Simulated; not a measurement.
AlP:
```
CELL_PARAMETERS angstrom
      3.82094     0.00000     0.00000
     -1.91047     3.30903     0.00000
      0.00000     0.00000     8.63262
ATOMIC_POSITIONS crystal
  Al 0.50000 0.00000 0.50000
  Al 0.00000 0.50000 0.16667
  Al 0.50000 0.50000 0.83333
  P  0.50000 0.00000 0.00000
  P  0.00000 0.50000 0.66667
  P  0.50000 0.50000 0.33333
```

Tensor components refer to the Cartesian frame of this cell.

Question: Give the high-frequency dielectric tensor and the Born effective charge tensors of the independent atoms from DFPT, PBEsol in a plane-wave PAW code.

Answer: 
ε∞:
```
12.6  0.00  0.00
0.00  12.6  0.00
0.00  0.00  14.0
```
Z* of atom 1 (Al), rows: field, columns: displacement, in e:
```
2.26  0.00  0.00
0.00  3.20  0.00
0.00  0.00  2.64
```
Z* of atom 4 (P), rows: field, columns: displacement, in e:
```
-2.39   0.00   0.00
 0.00  -3.07   0.00
 0.00   0.00  -2.64
```

Space group P6_222. The start of the workflow was typed in or built on a structure type; neither database checked (COD, Materials Project) lists it. It is not the phase usual at ambient conditions (space group No. 216). Symmetry was held in the PBEsol relaxation; whether a distortion lowers the energy is not shown.

Potentials: the earlier of the program's two PAW sets. The files were generated under PBE; for other functionals the program regenerates the frozen cores, and for LDA and PBEsol the local potential too.
